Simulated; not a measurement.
LiCl (rock salt, Fm-3m) under volume change, PBE in a plane-wave PAW code, scaled uniformly.

| V (Å³/atom) | E − E(relaxed) (meV/atom) | P (GPa) | gap on the k-mesh (eV) |
|---|---|---|---|
| 15.540 | 16.2 | 3.68 | 6.83 |
| 16.052 | 6.8 | 2.25 | 6.62 |
| 16.564 | 1.6 | 1.04 | 6.43 |
| 17.077 | 0.0 | 0.00 | 6.26 |
| 17.589 | 1.4 | -0.88 | 6.10 |
| 18.101 | 5.5 | -1.63 | 5.95 |
| 18.613 | 11.8 | -2.27 | 5.80 |

Question: What does a third-order Birch–Murnaghan fit give for V₀, B₀ and B′?

Answer: V₀ = 17.08 Å³/atom, B₀ = 31.8 GPa, B′ = 4.3.

Question: How does the gap respond to pressure near equilibrium?

Answer: dE_g/d ln V ≈ -5.6 eV, so dE_g/dP = −(dE_g/d ln V)/B₀ ≈ 180 meV/GPa (for the gap sampled on this mesh).

The cell was relaxed with PBE under the symmetry of its start; phonons on a q-mesh show no instability.

Potentials: the later of the program's two PAW sets.
